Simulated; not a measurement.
TiFe:
```xyz
2
Lattice="2.9543 0.0000 0.0000 0.0000 2.9543 0.0000 0.0000 0.0000 2.9543" Properties=species:S:1:pos:R:3 pbc="T T T"
Ti     1.4772     1.4772     1.4772
Fe     0.0000     0.0000     0.0000
```

Relaxed with PBE. Special points in fractions of this cell's reciprocal vectors: Γ (0.000, 0.000, 0.000); X (0.000, 0.500, 0.000); M (0.500, 0.500, 0.000); R (0.500, 0.500, 0.500).

Task: List the band energies nearest the Fermi level at these points for plane-wave PAW PBE.

Result: In eV from the Fermi level; about four levels below and three above (degenerate sets whole), none deeper than 8.9 eV; points with the same levels are listed once.

```
k                                below                     above
-  -----------------------------------  ------------------------
Γ        -3.73 -3.73 -1.01 -1.01 -1.01  1.30 1.30 3.19 3.19 3.19
X              -1.07 -1.07 -0.65 -0.46            0.89 0.90 0.90
M              -4.24 -3.67 -2.15 -2.15       0.08 0.49 0.99 0.99
R  -2.14 -2.14 -2.14 -1.91 -1.91 -1.91       0.11 0.11 3.51 3.51
```

Space group Pm-3m (CsCl type). The workflow started from an entry of the Crystallography Open Database (COD). Its standing as an ambient phase is unchecked. Symmetry was held in the PBE relaxation; whether a distortion lowers the energy is not shown. The workflow began spin-polarised and lost its moments.

Potentials: the later of the program's two PAW sets.
